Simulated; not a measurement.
H₄BrN:
```cif
data_H4BrN
_chemical_formula_sum 'H4 Br1 N1'
_space_group_name_H-M_alt 'P-43m'
_space_group_IT_number 215
_space_group_name_Hall 'P -4 2 3'
_cell_length_a 4.00135
_cell_length_b 4.00135
_cell_length_c 4.00135
_cell_angle_alpha 90.000
_cell_angle_beta 90.000
_cell_angle_gamma 90.000
loop_
_atom_site_label
_atom_site_type_symbol
_atom_site_symmetry_multiplicity
_atom_site_Wyckoff_symbol
_atom_site_fract_x
_atom_site_fract_y
_atom_site_fract_z
_atom_site_occupancy
H1 H 4 e 0.85123 0.85123 0.85123 1
Br1 Br 1 b 0.50000 0.50000 0.50000 1
N1 N 1 a 0.00000 0.00000 0.00000 1
```

This is the r²SCAN+D4-relaxed structure.

Problem. All from r²SCAN+D4 in a plane-wave PAW code, unless another level is named. Give the static dielectric constant ε0 (ions relaxed, cell fixed).

Solution. 6.52.

Problem. And the largest static χ(2) component?

Solution. 4.2 pm/V.

Problem. Next, the Born charges (a third of the trace)?

Solution. H +0.54, Br -1.25, N -0.92 e.

The first step of the workflow began from a Materials Project structure, measured or hypothetical; the Crystallography Open Database files this formula in space group No. 215, but the cells were not matched. Its standing as an ambient phase is unchecked. The r²SCAN+D4 relaxation kept the symmetry of its start; phonons on a q-mesh show no instability. Scalar-relativistic: spin–orbit coupling is off unless named, which matters more the heavier the elements.

Potentials: the later of the program's two PAW sets.
